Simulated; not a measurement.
Relaxed YN (rock salt):

```yaml
crystal:
  lattice:
    - [0.00000, 4.90583, 4.90583]
    - [2.45292, 2.45292, 4.90583]
    - [2.45292, 2.45292, 0.00000]
  atoms:
    - { symbol: N, position: [0.00000, 0.00000, 0.00000] }
    - { symbol: N, position: [0.50000, 0.00000, 0.00000] }
    - { symbol: Y, position: [0.00000, 0.50000, 0.50000] }
    - { symbol: Y, position: [0.50000, 0.50000, 0.50000] }
```

A phonon eigenvector at X = (0.5, 0.5, 0.0) is frozen into this cell: atom i moves by Q times the vector below, so Q is the largest atomic displacement, in Å. The cell is held. (q is in reciprocal vectors of the primitive cell; the cell shown is doubled to hold the pattern.)

```tsv
atom	x	y	z
N1	0.000	0.000	1.000
N2	0.000	0.000	-1.000
Y3	0.000	0.000	0.096
Y4	0.000	0.000	-0.096
```

These are PBE (plane waves to 420 eV, PAW, scalar-relativistic) values and carry that method's errors. k mesh 12×12×12 (Γ-centred), Fermi-Dirac smearing 0.05 eV. Energies are smeared free energies. YN is run without spin polarisation. YN was relaxed with its symmetry unable to fall. The zero of ΔE is the undisplaced structure.

```tsv
Q (Å)	ΔE (meV/cell)
-0.2800	withheld
-0.2333	579
-0.1867	368
-0.1400	206
-0.0933	91
-0.0467	23
0.0000	0
0.0467	23
0.0933	91
0.1400	206
0.1867	368
0.2333	579
0.2800	withheld
```

Q: Fit an even polynomial form (powers 2, 4) to the given rows and predict ΔE at Q = -0.2800.

A: Least squares on the 11 given rows: ΔE = (10430)·Q² + (3847)·Q⁴, in meV/cell with Q in Å; root-mean-square residual 0.2 meV/cell. At -0.2800 the fit gives 841 meV/cell; the calculation gives 842 meV/cell, so the extrapolation is off by -1 (-0.1 %). The quadratic term alone would give 818 meV/cell.

(For displaced atoms, the force is minus the slope of the energy, and its curvature is a force constant, which sets phonon frequencies.)
